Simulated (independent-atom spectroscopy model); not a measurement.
**Data sheet for VCuP₂O₈ from an independent-atom model**

Density 3.595 g/cm³ (from a DFT-relaxed cell); formula mass 304 g/mol; mass fractions V 16.7 %, Cu 20.9 %, P 20.4 %, O 42.0 %.

**X-ray fluorescence.** Calculated with the Sherman equation for a thick sample under monochromatic light: primary fluorescence only, ideal detector. Only a fixed set of main lines is modelled (Kα, Kβ; from Sc Lℓ, Lη, Lα, Lβ1-4,6,15, Lγ1-3; from Gd Mα and Mβ, which are rough), and Siegbahn partners within 80 eV are merged at their weighted mean. Lines under 1 keV or 0.3 % are left out.

Conditions: 8.048 keV photons, incidence 90°, take-off 30° from the surface.

| energy (keV) | assignment | relative intensity | depth (μm) |
| --- | --- | --- | --- |
| 2.010 | P Kα1,2 | 2.0 | 1.4 |
| 4.950 | V Kα1,2 | 100.0 | 8.1 |
| 5.427 | V Kβ1,3 | 16.1 | 9.9 |

The depth is the 1/e sampling depth of each line in this geometry.

**Photoelectron survey.** Simulated survey. Each area is atoms × Dirac-Hartree-Slater cross section × dipole angular factor (unpolarised light) × TPP-2M mean free path, with flat transmission and tabulated elemental binding energies, so there are no chemical shifts. The TPP-2M gap parameter is set to 0, which shortens the paths if the solid is an insulator. The tabulated P 2p energy lies about 5 eV above that of elemental phosphorus, near the values of phosphates. Listed are full shells bound by more than 14 eV, with kinetic energy above 150 eV and area above 1 % of the strongest (a doublet is listed only if both partners pass the cuts on binding and kinetic energy, and then whole if its stronger partner passes 1 %); Auger lines and the 2s levels of N, O and F are left out, and shallow levels are bands in real solids.

Conditions: photon energy 1486.7 eV, 54.7° between source and analyser.

Peaks as binding energy (eV) (assignment, relative intensity): 16.2 (P 3s, 1.3), 37.2 (V 3p, 5.8), 66.3 (V 3s, 3.1), 75.1 (Cu 3p3/2, 9.5), 77.3 (Cu 3p1/2, 4.9), 122.5 (Cu 3s, 5.4), 135.3 (P 2p3/2, 8.8), 136.2 (P 2p1/2, 4.5), 189.3 (P 2s, 12.9), 512.1 (V 2p3/2, 27.0), 519.8 (V 2p1/2, 13.9), 532.0 (O 1s, 100.0), 626.7 (V 2s, 14.3), 932.7 (Cu 2p3/2, 47.9), 952.3 (Cu 2p1/2, 24.1), 1096.7 (Cu 2s, 12.7).
